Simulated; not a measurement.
Mo (bcc (W type)), relaxed and computed with several functionals (plane waves, PAW). Much of their spread follows the volume that each gives.

```
functional  V (Å³/atom)  B₀ by P(V) fit (GPa)
----------  -----------  --------------------
LDA               15.06                   294
PBEsol            15.32                     ?
r²SCAN            15.64                   272
PBE               15.78                   260
```

Task: Fit a straight line to ln B₀ against ln V and predict the withheld value.

Result: Least squares on the 3 shown rows: ln B₀ = -2.46 × ln V + (12.358), with a scatter of 1 %. For PBEsol this gives 283. The run itself gave 281, within the scatter.

All cells were relaxed under the symmetry of their starts (and spin orders); stability against distortions was not tested throughout. Rows with no word on spin ran without spin polarisation. Spin–orbit coupling is left out wherever it is not named.

Potentials: the earlier of the program's two PAW sets. The files were generated under PBE; for other functionals the program regenerates the frozen cores, and for LDA and PBEsol the local potential too.

The program is a plane-wave DFT code.
